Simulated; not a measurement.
Task: SiNi2 in space group Pnma (No. 62; Si on 4c, Ni on 4c, Ni on 4c) is relaxed with plane-wave PAW PBE. What lattice parameters of the conventional cell result?

Result: a = 5.028 Å, b = 3.729 Å, c = 7.071 Å.

Task: Give the free coordinates with the occupied sites.

Result: In one choice of origin and axes:

| atom | site | symmetry | x | y | z |
|---|---|---|---|---|---|
| Si | 4c | .m. | 0.2133 | 0.2500 | 0.1147 |
| Ni | 4c | .m. | 0.0406 | 0.2500 | 0.7963 |
| Ni | 4c | .m. | 0.1691 | 0.2500 | 0.4397 |

Task: Is it a metal or does it have a gap at this level?

Result: No gap at this level.

The PBE relaxation kept the symmetry of its start. The workflow began spin-polarised and lost its moments.

Potentials: the later of the program's two PAW sets.
